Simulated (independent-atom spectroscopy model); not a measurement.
k-ratios are calculated against notional pure-element standards by Monte Carlo with 8000 tracks; absorption is included, secondary fluorescence is not, and H to Be give no line.

Q: At 25 keV and take-off angle 52.5° a compound of density 9.106 g/cm³ gives the k-ratios Ba Lα 0.151, Pb Mα 0.768. It holds only these elements. What is its simplest formula?

A: The composition follows by iterating the matrix correction: BaPb₃, with mass fractions Ba 18.1 %, Pb 81.9 %. The matrix corrections, mass fraction over k-ratio, are Ba 1.20, Pb 1.07; the escaping fractions of the generated X-rays are Ba 0.69, Pb 0.62.

Run: 1.0 s of CPU time on 1 thread of Intel(R) Xeon(R) Processor @ 2.60GHz (shared host), peak memory 0.87 GiB. The time includes the standards where they had not yet been cached.
